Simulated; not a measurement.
An input:

Input:
```yaml
crystal:
  lattice:
    - [3.0610269768, 0.0, 0.0]
    - [-1.5305134884, 2.6509271235, 0.0]
    - [0.0, 0.0, 4.6788402574]
  atoms:
    - { symbol: C, position: [0.0, 0.0, 0.0] }
    - { symbol: W, position: [0.3333333333, 0.6666666667, 0.2534073936] }
    - { symbol: W, position: [0.6666666667, 0.3333333333, 0.7465926064] }
kpoints:
  mp_grid: { grid: [15, 15, 9] }
  band_path:
    path:
      - [[0.0, 0.0, 0.0], [0.5, 0.0, 0.0], [0.3333333333, 0.3333333333, 0.0], [0.0, 0.0, 0.0], [0.0, 0.0, 0.5], [0.5, 0.0, 0.5], [0.3333333333, 0.3333333333, 0.5], [0.0, 0.0, 0.5]]  # Γ-M-K-Γ-A-L-H-A
      - [[0.5, 0.0, 0.5], [0.5, 0.0, 0.0]]  # L-M
      - [[0.3333333333, 0.3333333333, 0.5], [0.3333333333, 0.3333333333, 0.0]]  # H-K
    npoints: 12
basis: { xc_grid: 2 }
hamiltonian:
  xc: pbe
  pseudopotentials: { kind: paw }
scf:
  n_extra_bands: 8
  convergence: { dr2_threshold: 0.0000000001 }
  occupations: { method: gaussian, width: 0.05 }
checkpoint: { write: metal.run }
output:
  forces: true
  stress: true
  eigenvalues: true
  cutoff_correction: 700 eV
  dos:
    e_range: [-15.0, 12.0]
    de: 0.05
    nscf_kmesh: { grid: [23, 23, 13] }
    projected: { site_lists: { cell: [C, W] } }
```

Question: How many symmetry operations and irreducible k-points will the run report?

Answer: 12 operations, 211 of 2025 k-points.

Question: With a cutoff of 420 eV, how many plane waves at Γ?

Answer: 735.

It took about 50 core-seconds (a rough figure) on shared server cores.

Space group P-3m1. The cell was relaxed with PBE under the symmetry of its start. No spin polarisation was allowed. Spin–orbit coupling is left out wherever it is not named.

Potentials: the later of the program's two PAW sets.

The program is a plane-wave DFT code.
